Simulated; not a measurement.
Zr₂F₂N:
```
CELL_PARAMETERS angstrom
      3.29705     0.00000     0.00000
     -1.64853     2.85533     0.00000
      0.00000     0.00000    36.00000
ATOMIC_POSITIONS crystal
  F  0.33333 0.66667 0.43086
  Zr 0.66667 0.33333 0.46773
  N  0.00000 0.00000 0.50000
  Zr 0.33333 0.66667 0.53227
  F  0.66667 0.33333 0.56914
```
The layer is periodic in x and y and isolated along z.

Relaxed with PBE.

Decompose the optical modes at Γ and say which are infrared and Raman allowed.

Point group -3m: 2A1g + 2A2u + 2Eg + 2Eu. Infrared: A2u, Eu. Raman: A1g, Eg.

Assign frequencies (DFPT, DFT-PBE with PAW potentials).

Eg 157, A1g 219, Eu 240, Eg 243, A2u 392, A1g 422, A2u 483, Eu 605 cm⁻¹.

Space group P-3m1 (M2XT2 MXene (fcc sites)-type). The layer was typed in or built on a layer type; whether it exists free-standing was not checked. The cell was relaxed with PBE under the symmetry of its start; whether a distortion lowers the energy is not shown. The workflow began spin-polarised and lost its moments. As this level gives no gap, phonon frequencies hold no LO–TO term and depend on the k-mesh and smearing (Fermi–Dirac, 0.1 eV here).

Potentials: the later of the program's two PAW sets.
